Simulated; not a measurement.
Cr3BPd:
```
CELL_PARAMETERS angstrom
      3.90294     0.00000     0.00000
      0.00000     3.90294     0.00000
      0.00000     0.00000     3.90294
ATOMIC_POSITIONS crystal
  Cr 0.50000 0.50000 0.00000
  Cr 0.00000 0.50000 0.50000
  Cr 0.50000 0.00000 0.50000
  Pd 0.00000 0.00000 0.00000
  B  0.50000 0.50000 0.50000
```

Relaxed with PBE. Special points in fractions of this cell's reciprocal vectors: Γ (0.000, 0.000, 0.000); X (0.000, 0.500, 0.000); M (0.500, 0.500, 0.000); R (0.500, 0.500, 0.500).

Question: List the band energies nearest the Fermi level at these points for PBE with spin–orbit coupling in a plane-wave PAW code.

Answer: In eV from the Fermi level; about four levels below and three above (degenerate sets whole), none deeper than 8.9 eV; points with the same levels are listed once.

```
k                                below                          above
-  -----------------------------------  -----------------------------
Γ              -0.08 -0.08 -0.08 -0.08            0.80 0.80 0.80 0.80
X              -1.40 -1.40 -0.17 -0.17            0.37 0.37 0.38 0.38
M              -0.19 -0.19 -0.18 -0.18            0.19 0.19 0.62 0.62
R  -0.67 -0.67 -0.67 -0.67 -0.63 -0.63  0.12 0.12 0.28 0.28 0.28 0.28
```

Space group Pm-3m. The start of the workflow was typed in or built on a structure type; neither database checked (COD, Materials Project) lists it. Whether it is the stable phase at ambient conditions was not checked. The PBE relaxation kept the symmetry of its start; its stability against distortions is not shown here. The workflow began spin-polarised and lost its moments. The volume moved by -19 % from the start of the relaxation. Its formation energy is positive at this level, so the cell may be metastable or incomplete.

Potentials: the earlier of the program's two PAW sets.
